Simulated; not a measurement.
# LuH2ClO2, relaxation

Input:

```yaml
crystal:
  lattice:
    - [6.166737, 0.0, 0.0]
    - [0.0, 3.503549, 0.0]
    - [-1.68167, 0.0, 6.31308]
  atoms:
    - { symbol: Lu, position: [0.27931, 0.25, 0.10637] }
    - { symbol: Lu, position: [0.72069, 0.75, 0.89363] }
    - { symbol: Cl, position: [0.2271, 0.75, 0.4222] }
    - { symbol: Cl, position: [0.7729, 0.25, 0.5778] }
    - { symbol: O, position: [0.1052, 0.75, 0.906] }
    - { symbol: O, position: [0.8948, 0.25, 0.094] }
    - { symbol: H, position: [0.131, 0.75, 0.7645] }
    - { symbol: H, position: [0.869, 0.25, 0.2355] }
    - { symbol: O, position: [0.5412, 0.75, 0.1582] }
    - { symbol: O, position: [0.4588, 0.25, 0.8418] }
    - { symbol: H, position: [0.6442, 0.75, 0.2996] }
    - { symbol: H, position: [0.3558, 0.25, 0.7004] }
  symmetry: { tolerance: 0.0003 }
kpoints:
  mp_grid: { grid: [4, 6, 4], shift: [0, 0, 0] }
magnetization:
  spin_polarized: false
scf:
  occupations: { method: fermi_dirac }
  lower_state_search: "off"
hamiltonian:
  pseudopotentials: { kind: paw }
  xc: pbesol
basis:
  ecutwfc: 420
  fft_grid_basis: typed
relax:
  max_steps: 40
  cell: { p_target: 0.0 }
output:
  forces: true
  stress: true
  eigenvalues: true
  bader: false
  populations: true
  elf: true
  write_potential: true
  volumetric_format: npy
  dos:
    e_range: [-12, 8]
    de: 0.05
    projected: { site_lists: { Cl: [Cl], H: [H], Lu: [Lu], O: [O] } }
  write_density: true
checkpoint:
  read: saved_state
```

Launch command:

```bash
dft run input.yaml --threads 2 --pin off --max-ram 2560MiB --backend cpu --events-out ev --progress --plain --runs-dir out
```

Origin of the cell: a database entry, scaled a little.

The smearing width isn't typed, so it takes its default of 0.1 eV.

The saved state is a converged single point of the same cell.

Steps («new basis» is an SCF on plane waves selected anew at the same cell):

```json
{"step": "1", "ΔF (meV/atom)": "0.0", "max force component (eV/Å)": "0.311", "P (GPa)": "-1.01", "volume (Å³)": "136.40", "SCF iterations": "7", "step was": "accepted"}
{"step": "2", "ΔF (meV/atom)": "-3.2", "max force component (eV/Å)": "0.402", "P (GPa)": "0.34", "volume (Å³)": "132.24", "SCF iterations": "8", "step was": "accepted"}
{"step": "3", "ΔF (meV/atom)": "-4.8", "max force component (eV/Å)": "0.131", "P (GPa)": "0.08", "volume (Å³)": "133.97", "SCF iterations": "8", "step was": "accepted"}
{"step": "4", "ΔF (meV/atom)": "-4.9", "max force component (eV/Å)": "0.032", "P (GPa)": "0.00", "volume (Å³)": "134.04", "SCF iterations": "6", "step was": "accepted"}
{"step": "5", "ΔF (meV/atom)": "-4.9", "max force component (eV/Å)": "0.037", "P (GPa)": "-0.03", "volume (Å³)": "134.08", "SCF iterations": "8", "step was": "accepted"}
{"step": "6", "ΔF (meV/atom)": "-4.9", "max force component (eV/Å)": "0.034", "P (GPa)": "-0.07", "volume (Å³)": "134.18", "SCF iterations": "8", "step was": "rejected"}
{"step": "7", "ΔF (meV/atom)": "-4.9", "max force component (eV/Å)": "0.005", "P (GPa)": "0.00", "volume (Å³)": "134.05", "SCF iterations": "10", "step was": "accepted"}
{"step": "8", "ΔF (meV/atom)": "-4.4", "max force component (eV/Å)": "0.006", "P (GPa)": "-0.07", "volume (Å³)": "134.05", "SCF iterations": "6", "step was": "new basis"}
{"step": "9", "ΔF (meV/atom)": "-4.4", "max force component (eV/Å)": "0.004", "P (GPa)": "0.00", "volume (Å³)": "133.90", "SCF iterations": "7", "step was": "accepted"}
{"step": "10", "ΔF (meV/atom)": "-4.4", "max force component (eV/Å)": "0.004", "P (GPa)": "-0.01", "volume (Å³)": "133.90", "SCF iterations": "6", "step was": "new basis"}
```

Step 1, with forces in eV/Å:

```xyz
12
Lattice="6.167 0.000 0.000 0.000 3.504 0.000 -1.682 0.000 6.313" Properties=species:S:1:pos:R:3:forces:R:3 pbc="T T T" step=1
Lu    1.544    0.876    0.672   -0.039    0.000    0.136
Lu    2.942    2.628    5.642    0.039    0.000   -0.136
Cl    0.690    2.628    2.665    0.011    0.000   -0.004
Cl    3.795    0.876    3.648   -0.011    0.000    0.004
O    -0.875    2.628    5.720   -0.039    0.000    0.280
O     5.360    0.876    0.593    0.039    0.000   -0.280
H    -0.478    2.628    4.826   -0.007    0.000   -0.207
H     4.963    0.876    1.487    0.007    0.000    0.207
O     3.071    2.628    0.999    0.124    0.000   -0.191
O     1.414    0.876    5.314   -0.124    0.000    0.191
H     3.469    2.628    1.891   -0.161    0.000    0.311
H     1.016    0.876    4.422    0.161    0.000   -0.311
```

Step 2, with forces in eV/Å:

```xyz
12
Lattice="6.118 0.000 0.033 0.000 3.470 0.000 -1.635 0.000 6.220" Properties=species:S:1:pos:R:3:forces:R:3 pbc="T T T" step=2
Lu    1.533    0.867    0.690   -0.006    0.000   -0.299
Lu    2.950    2.602    5.563    0.006    0.000    0.299
Cl    0.672    2.602    2.662    0.023    0.000    0.022
Cl    3.812    0.867    3.591   -0.023    0.000   -0.022
O    -0.838    2.602    5.644   -0.056    0.000   -0.043
O     5.321    0.867    0.610    0.056    0.000    0.043
H    -0.484    2.602    4.728    0.118    0.000   -0.007
H     4.968    0.867    1.525   -0.118    0.000    0.007
O     3.058    2.602    1.040   -0.040    0.000    0.208
O     1.426    0.867    5.213    0.040    0.000   -0.208
H     3.318    2.602    1.996    0.001    0.000   -0.402
H     1.166    0.867    4.257   -0.001    0.000    0.402
```

Step 3, with forces in eV/Å:

```xyz
12
Lattice="6.137 0.000 0.023 0.000 3.479 0.000 -1.650 0.000 6.269" Properties=species:S:1:pos:R:3:forces:R:3 pbc="T T T" step=3
Lu    1.533    0.870    0.674   -0.009    0.000   -0.048
Lu    2.954    2.609    5.618    0.009    0.000    0.048
Cl    0.695    2.609    2.669   -0.026    0.000    0.016
Cl    3.792    0.870    3.623    0.026    0.000   -0.016
O    -0.848    2.609    5.678   -0.029    0.000   -0.011
O     5.335    0.870    0.614    0.029    0.000    0.011
H    -0.469    2.609    4.772    0.004    0.000   -0.003
H     4.957    0.870    1.521   -0.004    0.000    0.003
O     3.056    2.609    1.020   -0.008    0.000   -0.131
O     1.431    0.870    5.272    0.008    0.000    0.131
H     3.349    2.609    1.955    0.018    0.000    0.111
H     1.138    0.870    4.337   -0.018    0.000   -0.111
```

Step 4, with forces in eV/Å:

```xyz
12
Lattice="6.145 0.000 0.032 0.000 3.475 0.000 -1.643 0.000 6.268" Properties=species:S:1:pos:R:3:forces:R:3 pbc="T T T" step=4
Lu    1.533    0.869    0.672   -0.009    0.000   -0.032
Lu    2.969    2.606    5.627    0.009    0.000    0.032
Cl    0.688    2.606    2.670    0.020    0.000    0.008
Cl    3.813    0.869    3.629   -0.020    0.000   -0.008
O    -0.843    2.606    5.674   -0.003    0.000    0.008
O     5.345    0.869    0.625    0.003    0.000   -0.008
H    -0.463    2.606    4.769    0.003    0.000   -0.011
H     4.965    0.869    1.531   -0.003    0.000    0.011
O     3.058    2.606    1.022   -0.004    0.000   -0.008
O     1.444    0.869    5.278    0.004    0.000    0.008
H     3.343    2.606    1.962    0.002    0.000    0.020
H     1.159    0.869    4.338   -0.002    0.000   -0.020
```

Step 5, with forces in eV/Å:

```xyz
12
Lattice="6.150 0.000 0.042 0.000 3.474 0.000 -1.634 0.000 6.264" Properties=species:S:1:pos:R:3:forces:R:3 pbc="T T T" step=5
Lu    1.533    0.869    0.670    0.001    0.000   -0.008
Lu    2.983    2.606    5.636   -0.001    0.000    0.008
Cl    0.696    2.606    2.673    0.004    0.000    0.002
Cl    3.820    0.869    3.633   -0.004    0.000   -0.002
O    -0.835    2.606    5.668    0.007    0.000    0.005
O     5.351    0.869    0.638   -0.007    0.000   -0.005
H    -0.456    2.606    4.761    0.004    0.000   -0.011
H     4.973    0.869    1.544   -0.004    0.000    0.011
O     3.058    2.606    1.027    0.013    0.000    0.033
O     1.458    0.869    5.278   -0.013    0.000   -0.033
H     3.336    2.606    1.970   -0.011    0.000   -0.037
H     1.180    0.869    4.335    0.011    0.000    0.037
```

Step 10, with forces in eV/Å:

```xyz
12
Lattice="6.155 0.000 0.056 0.000 3.474 0.000 -1.621 0.000 6.247" Properties=species:S:1:pos:R:3:forces:R:3 pbc="T T T" step=10
Lu    1.533    0.869    0.669   -0.001    0.000    0.004
Lu    3.001    2.606    5.635    0.001    0.000   -0.004
Cl    0.700    2.606    2.673   -0.001    0.000    0.002
Cl    3.834    0.869    3.631    0.001    0.000   -0.002
O    -0.820    2.606    5.651    0.001    0.000   -0.001
O     5.354    0.869    0.652   -0.001    0.000    0.001
H    -0.442    2.606    4.744    0.002    0.000   -0.003
H     4.976    0.869    1.560   -0.002    0.000    0.003
O     3.058    2.606    1.033    0.001    0.000    0.000
O     1.476    0.869    5.271   -0.001    0.000    0.000
H     3.333    2.606    1.976   -0.001    0.000   -0.001
H     1.201    0.869    4.328    0.001    0.000    0.001
```

* Free energy lowered by: 4.4 meV/atom
* Volume change: -1.83 %
* Final pressure: -0.01 GPa
* Relaxation steps listed: 10
* Formation energy (elements under the same functional, gases as molecules, uncorrected): -2.142 eV/atom

Caveats: no spin-orbit coupling, though heavy elements are present; the relaxation held the start's symmetry, so the end may be a saddle point.

Time: 110 s on 2 threads of AMD EPYC 7B13 (Zen 3) (shared host), peak memory 0.67 GiB, from a saved density.
